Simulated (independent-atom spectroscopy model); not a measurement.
**X-ray fluorescence of CsGdCdSe₃**

Material: CsGdCdSe₃, density 5.621 g/cm³ (from a cell in the Crystallography Open Database). Calculated with the Sherman equation for a thick sample under monochromatic light: primary fluorescence only, ideal detector. Only a fixed set of main lines is modelled (Kα, Kβ; from Sc Lℓ, Lη, Lα, Lβ1-4,6,15, Lγ1-3; from Gd Mα and Mβ, which are rough), and Siegbahn partners within 80 eV are merged at their weighted mean. Lines under 1 keV or 0.3 % are left out.

Conditions: 17.479 keV photons, incidence 45°, take-off 45° from the surface.

```
energy (keV)  assignment  relative intensity  depth (μm)
       4.285    Cs Lα1,2                0.59         2.0
       4.620      Cs Lβ1                0.41         2.4
       6.054    Gd Lα1,2                 2.9         3.2
       6.687      Gd Lβ4                0.49         4.0
       6.713      Gd Lβ1                 2.3         4.0
       6.832      Gd Lβ3                0.74         4.2
       7.102   Gd Lβ2,15                0.69         4.5
       7.790      Gd Lγ1                0.44         4.5
       8.098    Gd Lγ2,3                0.32         4.4
      11.208    Se Kα1,2               100.0         7.9
      12.494    Se Kβ1,3                18.0         9.5
      12.652      Se Kβ2                 1.0         9.7
```

The depth is the 1/e sampling depth of each line in this geometry.

**Question.** How do the shares of the listed intensity compare with the atomic fractions?

**Answer.** Se: 93.1 % of the intensity, 50.0 % of the atoms; Gd: 6.1 % of the intensity, 16.7 % of the atoms; Cs: 0.8 % of the intensity, 16.7 % of the atoms. Excitation, fluorescence yield and absorption in the matrix differ from line to line. No peak is listed for Cd (not excited, outside the range or under the cut).
